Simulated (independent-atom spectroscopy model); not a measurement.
# KVPbO₄: X-ray fluorescence

Material: KVPbO₄, density 5.016 g/cm³ (from a DFT-relaxed cell). Calculated with the Sherman equation for a thick sample under monochromatic light: primary fluorescence only, ideal detector. Only a fixed set of main lines is modelled (Kα, Kβ; from Sc Lℓ, Lη, Lα, Lβ1-4,6,15, Lγ1-3; from Gd Mα and Mβ, which are rough), and Siegbahn partners within 80 eV are merged at their weighted mean. Lines under 1 keV or 0.3 % are left out.

Input settings:

```yaml
task: "xrf"
elements: ["K", "V", "Pb", "O"]
counts: [1, 1, 1, 4]
density: 5.016   # g/cm^3
photon_energy: 17.479   # keV
incidence_angle: 90   # deg
take_off_angle: 30   # deg
```

Conditions: 17.479 keV photons, incidence 90°, take-off 30° from the surface.

| energy (keV) | assignment | relative intensity | depth (μm) |
| --- | --- | --- | --- |
| 2.347 | Pb Mα1,2 | 2.7 | 1.3 |
| 2.444 | Pb Mβ | 1.7 | 1.4 |
| 4.950 | V Kα1,2 | 2.0 | 1.8 |
| 5.427 | V Kβ1,3 | 0.33 | 2.3 |
| 9.184 | Pb Lℓ | 4.5 | 6.1 |
| 10.450 | Pb Lα2 | 11.2 | 7.8 |
| 10.551 | Pb Lα1 | 100.0 | 7.9 |
| 11.349 | Pb Lη | 1.9 | 9.0 |
| 12.142 | Pb Lβ6 | 1.8 | 10 |
| 12.307 | Pb Lβ4 | 6.8 | 10 |
| 12.614 | Pb Lβ1 | 84.9 | 11 |
| 12.620 | Pb Lβ2,15 | 28.9 | 11 |
| 12.794 | Pb Lβ3 | 7.9 | 11 |
| 14.765 | Pb Lγ1 | 14.3 | 8.8 |
| 15.097 | Pb Lγ2 | 1.6 | 9.1 |
| 15.216 | Pb Lγ3 | 1.5 | 7.6 |

The depth is the 1/e sampling depth of each line in this geometry.

No peak is listed for K, O: its lines are not excited, lie outside the range or fall under the cut.
